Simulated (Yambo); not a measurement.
Yambo run on a free-standing WS2 bilayer (symmetry P-3m1, slab cell 28.2 Å high). The wavefunctions are PBE (pw.x of Quantum ESPRESSO, ONCV potentials, no spin-orbit coupling) ones on a 6×6×1 mesh (26 occupied bands); a = b = 3.1564 Å, c = 28.2000 Å, α = β = 90.00°, γ = 120.00°.

Yambo input:

```
rim_cut
HF_and_locXC
RandQpts= 1000000
RandGvec= 2 Ry
CUTGeo= "slab z"
EXXRLvcs= 74 Ry
VXCRLvcs= 296 Ry
% QPkrange
 1 | 1 | 26 | 27 |
 4 | 4 | 26 | 27 |
 5 | 5 | 26 | 27 |
 7 | 7 | 26 | 27 |
%
```

k points by index: 1 = Γ, 4 = M, 5 = (0.167, 0.167), 7 = K.

The o-*.hf file then holds:

```
#    K-point    Band    Eo [eV]    Ehf [eV]    Vxc [eV]    Vnlxc [eV]
#
    1    26    0.000000    -0.667329    -15.21988    -15.88721
    1    27    2.496715    7.042727    -15.18562    -10.63961
    4    26    -1.339391    -3.002192    -14.01577    -15.67857
    4    27    2.530511    7.958722    -17.57980    -12.15159
    5    26    -1.294507    -2.562285    -15.23737    -16.50515
    5    27    1.353627    5.407396    -14.31639    -10.26262
    7    26    -0.369986    -0.845055    -15.31067    -15.78574
    7    27    1.510553    5.828321    -16.36647    -12.04870
```
Exchange alone, without screening.

Geometry relaxed with PBE+D3(BJ).
